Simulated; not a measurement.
Here is an unrelaxed guess for NaCuAgI2.

```
Na Cu Ag I
1.0
     4.74494    0.00000    0.00000
     0.00000    4.74494    0.00000
     0.00000    0.00000    5.90436
Na Cu Ag I
1 1 1 2
Direct
  0.00000 0.00000 0.50000
  0.00000 0.00000 0.00000
  0.50000 0.50000 0.00000
  0.00000 0.50000 0.75755
  0.50000 0.00000 0.24245
```

Computed with DFT PBE, scalar-relativistic, plane waves, PAW. Cutoff 420 eV; k points 4×4×4 on the computed 5-atom cell (Γ-centred); Gaussian smearing, width 0.10 eV; collinear spin from starting moments 0.0 1.0 0.0 0.0 0.0 μB.

The zero of energy is the elements' standard structures at the same level; no fitted shifts are applied.

Q: What does a single point on this coarse mesh give?

A: The pressure is 7.7 GPa (the mean over three directions, positive in compression), the largest force is 0.17 eV/Å, and the energy is +0.08 eV/atom against the elements. The shortest distance is 2.77 Å.

Q: Is it a good guess?

A: A fair one: relaxing gains about 0.15 eV/atom (the start's value is from the coarse mesh, so the gain is rough) in 12 ionic steps and ends at −0.07 eV/atom on the finer mesh. The symmetry stays P-4m2 (No. 115). The volume per atom grows by 31.3 %, from 26.6 to 34.9 Å³. The shortest distance goes from 2.77 Å (Ag–I and Cu–I) to 2.91 Å (Ag–I and Cu–I). Conventional cell: a = 5.364 Å, c = 6.065 Å. Na is surrounded by 2 Cu at 3.03 Å and 4 I at 3.29 Å; Cu has 4 I at 2.91 Å, 2 Na at 3.03 Å and 4 Ag at 3.79 Å; Ag has 4 I at 2.91 Å and 4 Cu at 3.79 Å; around I lie 2 Ag at 2.91 Å, 2 Cu at 2.91 Å and 2 Na at 3.29 Å.

The last run used an 8×8×6 mesh (in the run's order of axes) for its 5-atom cell and Gaussian smearing of 0.10 eV. These runs have no spin–orbit coupling, which can matter for I. An odd number of electrons in the primitive cell allows no gap without spin; a larger cell or a magnetic state could open one. No Hubbard U is applied to the 3d shell of Cu. The reference form of I is held partly by dispersion forces, which this level lacks. The relaxation can't lower the symmetry of the start, and the grade says only how near the guess is to its own end. A later test with randomly moved atoms ended 2 meV/atom lower on a coarse mesh, in Pmm2 at a loose tolerance, which is no clear verdict on its stability.

Wall time of the runs with 5 atoms in the input, where recorded: PBE single point, 31 s; PBE cell relaxation (2 runs), 2.2 to 5.8 min each. They ran on one thread of Intel Xeon at 2.7 GHz. Launch command: `dft run input.yaml --threads 1 --pin off --max-ram 2560MiB --backend cpu --events-out ev --progress --plain --runs-dir out`. This isn't a like-for-like benchmark. The hosts were shared, and the program was a development build.
